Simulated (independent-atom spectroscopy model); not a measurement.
**X-ray reflectivity of Nb₂O₅ / MgF₂ / CuO / Al₂O₃**

Model calculation of the specular X-ray reflectivity by Parratt recursion with Névot-Croce roughness and Henke factors; no beam divergence or background; θ is the grazing angle of incidence, not 2θ. Photon energy 17479.3 eV; layers from the top.

| layer | density (g/cm³) | thickness (nm) | roughness of its top (nm) |
| --- | --- | --- | --- |
| Nb₂O₅ | 4.15 | 6.6 | 0.91 |
| MgF₂ | 2.9 | 10.1 | 0.75 |
| CuO | 5.74 | 13.4 | 0.97 |
| Al₂O₃ | 3.95 | substrate | 0.66 |

```
θ (°)  log₁₀ R
 0.07    -0.01
 0.09    -0.01
 0.11    -0.02
 0.13    -0.07
 0.15    -0.37
 0.17    -0.45
 0.19    -1.29
 0.21    -2.22
 0.23    -2.62
 0.25    -2.25
 0.27    -1.90
 0.29    -2.24
 0.31    -3.59
 0.33    -3.68
 0.35    -3.86
 0.37    -3.21
 0.39    -2.94
 0.41    -3.30
 0.43    -5.92
 0.45    -3.76
 0.47    -3.74
 0.49    -4.11
 0.51    -3.86
 0.53    -3.87
 0.55    -4.53
 0.57    -5.27
 0.59    -4.62
 0.61    -5.03
 0.63    -5.96
 0.65    -5.15
 0.67    -5.53
 0.69    -5.74
 0.71    -5.09
 0.73    -5.19
 0.75    -6.10
 0.77    -6.00
 0.79    -5.69
 0.81    -6.29
 0.83    -6.78
 0.85    -6.00
 0.87    -6.14
 0.89    -6.91
 0.91    -7.12
 0.93    -7.03
 0.95    -7.28
 0.97    -6.93
 0.99    -6.96
 1.01    -7.59
 1.03    -7.54
 1.05    -7.24
 1.07    -7.60
 1.09    -8.65
 1.11    -7.77
 1.13    -7.68
 1.15    -8.08
 1.17    -8.50
 1.19    -8.34
 1.21    -8.40
 1.23    -8.60
 1.25    -8.77
```

The reflectivity stays below one half from 0.15° on. Away from its ends the grid shows 14 minima deeper than 0.02 in log₁₀ R, and log₁₀ R is -8.8 at 1.25°. Above the critical angle this step would barely resolve the fastest fringes.
